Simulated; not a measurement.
This cell of hypothetical ZnCu$_{2}$GeS$_{4}$ (kesterite type, space group I-4) is off equilibrium:

```xyz
8
Lattice="-2.8158 2.8158 5.5952 2.8158 -2.8158 5.5952 2.8158 2.8158 -5.5952" Properties=species:S:1:pos:R:3 pbc="T T T"
Cu     0.0000     0.0000     0.0000
Cu     0.0000     2.8158     2.7976
Zn     2.8158     0.0000     2.7976
Ge     0.0000     0.0000     5.5952
S      1.3527     1.3973     4.2251
S      1.4632     1.4185    -1.3701
S      1.3973    -1.3527     6.9653
S      1.4185     4.1685     1.3701
```

The numbers are results of PBE (plane waves to 420 eV, PAW, scalar-relativistic), not measurements. k mesh 9×9×9 (Γ-centred), Fermi-Dirac smearing 0.05 eV. The energy includes the smearing's −TS. Compression counts positive. ZnCu2GeS4 is run without spin polarisation. ZnCu2GeS4 was placed on the kesterite prototype; in this space group it isn't among the measured cells at hand, so it is a hypothetical phase, unless it forms under other conditions. ZnCu2GeS4 was relaxed with its symmetry unable to fall.

Task: Give the stress tensor in GPa and the pressure.

Result: 
```
   -7.5      0.0      0.0
    0.0     -7.5      0.0
    0.0      0.0     -7.6
```
The pressure, a third of the trace, is -7.5 GPa.

Task: It is the relaxed cell scaled evenly to V/V₀ = 1.160, atoms relaxed where free. What is its energy relative to the relaxed cell?

Result: 83.3 meV/atom.

(Under strain, the slope of the energy per volume gives the stress and its curvature an elastic modulus.)
